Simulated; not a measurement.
A plane-wave DFT run (scalar-relativistic PAW potentials unless the input names others): input and command.

```yaml
crystal:
  lattice:
    - [4.8002881848, 0.0, 0.0]
    - [0.0, 4.8002881848, 0.0]
    - [0.0, 0.0, 4.8002881848]
  atoms:
    - { symbol: Zr, position: [0.2488925609, 0.2488925609, 0.7510311283] }
    - { symbol: Zr, position: [0.7510311283, 0.2488925609, 0.2488925609] }
    - { symbol: Zr, position: [0.2488925609, 0.7510311283, 0.2488925609] }
    - { symbol: Zr, position: [0.7467539935, 0.7467539935, 0.7467539935] }
    - { symbol: O, position: [0.0126287789, 0.0126287789, 0.0126287789] }
    - { symbol: O, position: [0.5126287789, 0.5126287789, 0.5126287789] }
basis:
  ecutwfc: 420
kpoints:
  mp_grid: { grid: [10, 10, 10] }
hamiltonian:
  xc: pbesol
  hubbard: { sites: [{ species: Zr, l: d, u_eff: 40.0 }] }
scf:
  occupations: { method: gaussian, width: 0.15 }
  max_iter: 100
output:
  forces: true
  eigenvalues: true
  stress: true
```

```bash
dft run input.yaml --threads 2 --pin off --max-ram 5120MiB --backend cpu --events-out ev --progress --plain --runs-dir out
```

Abridged log:
```
Basis set: ecut = 420 eV, 2109 PW (Γ), exchange–correlation on 72×72×72 points (8 copies of the dense FFT grid, shifted against one another)
Bands: 36, of which v1, the nominal top of the filled ones, is band 30 counted from 1 (29 counted from 0)
Symmetry: 6 space group operations
k-points: 116 of 1000 (time reversal used)
SCF iter   1: F=—  HF=-17525.085527 eV  |F-HF|=—  |Δ(HF+E_count)|=         —  Δρ=9.11e-2  dr2=9.98e0  ethr=3.10e-3  ⟨swp⟩=12.9  Hψ=28754  notcnv=0
SCF iter   2: F=—  HF=-17536.898245 eV  |F-HF|=—  |Δ(HF+E_count)|=    1.18e1  Δρ=5.21e-2  dr2=3.24e0  ethr=3.10e-3  ⟨swp⟩=5.6  Hψ=12082  notcnv=0  defer=128
SCF iter   3: F=—  HF=-17542.757215 eV  |F-HF|=—  |Δ(HF+E_count)|=    5.86e0  Δρ=9.85e-3  dr2=9.76e-2  ethr=3.10e-3  ⟨swp⟩=5.2  Hψ=12882  notcnv=0  defer=125
SCF iter   4: F=—  HF=-17542.785019 eV  |F-HF|=—  |Δ(HF+E_count)|=   2.78e-2  Δρ=5.21e-3  dr2=2.92e-2  ethr=1.63e-4  ⟨swp⟩=3.7  Hψ=8113  notcnv=0  defer=119
SCF iter   5: F=—  HF=-17542.788608 eV  |F-HF|=—  |Δ(HF+E_count)|=   3.59e-3  Δρ=2.20e-3  dr2=3.58e-3  ethr=4.87e-5  ⟨swp⟩=3.9  Hψ=9669  notcnv=0  defer=118
SCF iter   6: F=—  HF=-17542.789464 eV  |F-HF|=—  |Δ(HF+E_count)|=   8.56e-4  Δρ=3.40e-4  dr2=1.31e-4  ethr=5.96e-6  ⟨swp⟩=3.7  Hψ=7365  notcnv=0  defer=118
SCF iter   7: F=—  HF=-17542.789436 eV  |F-HF|=—  |Δ(HF+E_count)|=   2.80e-5  Δρ=7.89e-5  dr2=7.14e-6  ethr=2.18e-7  ⟨swp⟩=4.6  Hψ=10923  notcnv=0  defer=118
SCF iter   8: F=—  HF=-17542.789437 eV  |F-HF|=—  |Δ(HF+E_count)|=   4.58e-7  Δρ=1.75e-5  dr2=5.40e-7  ethr=1.19e-8  ⟨swp⟩=4.3  Hψ=10635  notcnv=0  defer=122
SCF iter   9: F=-17542.789437 eV  HF=-17542.789437 eV  |F-HF|=1.98e-8  |Δ(HF+E_count)|=   7.13e-9  Δρ=6.98e-6  dr2=4.09e-8  ethr=1.67e-10  ⟨swp⟩=20.0  Hψ=33087  notcnv=0
SCF 1 converged in 9 iterations: F = -17542.789437 eV  dr2 = 4.09e-8
SCF converged after 9 iterations
Free energy (F): -17542.789437 eV
Harris-Foulkes:  -17542.789437 eV  (|F-HF|=1.98e-8)
Internal energy: -17542.762021 eV  (E = F + TS)
E sigma→0 (E₀):  -17542.775729 eV
Entropy (-TS):   -0.027415 eV (-4.569 meV/atom)
Fermi energy:    21.051332 eV
--- Forces (eV/Å), atoms counted from 1 ---
  atom   1  Zr     0.72879093     0.72879093    -0.93959253
  atom   2  Zr    -0.93959253     0.72879093     0.72879093
  atom   3  Zr     0.72879093    -0.93959253     0.72879093
  atom   4  Zr     2.55863595     2.55863595     2.55863595
  atom   5  O     -1.08437609    -1.08437609    -1.08437609
  atom   6  O     -1.99226381    -1.99226381    -1.99226381
--- Stress (GPa, compression-positive) ---
      153.896835       0.832401       0.832401
        0.832401     153.896835       0.832401
        0.832401       0.832401     153.896835
  P = ⅓ Tr σ = 153.8968 GPa (1538.968 kbar)
Occupation matrices written to <dir>
```

Question: Find the fault.

Answer: The fault is an enormous or negative U (hamiltonian.hubbard: not typed → {"sites": [{"species": "Zr", "l": "d", "u_eff": 40.0}]}, the first being the value of the sound run). Setting it back cures it. The run converged all the same, with an energy at zero smearing 16.3 eV/atom above the reference's (the Hamiltonian itself differs), pressure 153.90 GPa, largest force 4.432 eV/Å, no gap on the mesh, so convergence alone doesn't show that an input is right. A reference run from the same start on usual settings converged with pressure 0.82 GPa, largest force 1.569 eV/Å, no gap on the mesh.

The run took 30 s on 2 threads of Intel(R) Xeon(R) Platinum 8488C (Sapphire Rapids), with other jobs on the host, peak memory 0.93 GiB.